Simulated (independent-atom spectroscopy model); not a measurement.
**Angle-resolved photoemission from 2.4 nm Pt on Si**

Simulated: angle-resolved photoelectron peak ratio of a uniform film on a substrate, with effective attenuation lengths from TPP-2M inelastic mean free paths (nominal band gaps) corrected for elastic scattering by the single-scattering albedo, Dirac-Hartree-Slater cross sections, magic-angle geometry in the dipole approximation. Angles are from the surface normal. Film Pt (19.13 g/cm³) on Si (2.33 g/cm³), photon energy 5414.7 eV, peaks Pt 3d5/2 (film) and Si 1s (substrate).

Attenuation lengths: 2.54 nm for the film peak in the film, 2.73 nm for the substrate peak in the film and 6.42 nm in the substrate.

The ratio is R = R∞·[1 − exp(−d/(L_f cos θ))]/exp(−d/(L_s cos θ)), with L_f and L_s the first two lengths and R∞ = 2.275 the ratio of the bulk signals, which holds the third.

| emission angle (°) | film/substrate ratio |
| --- | --- |
| 0 | 3.36 |
| 10 | 3.43 |
| 20 | 3.68 |
| 30 | 4.18 |
| 40 | 5.09 |
| 45 | 5.83 |
| 50 | 6.89 |
| 55 | 8.52 |
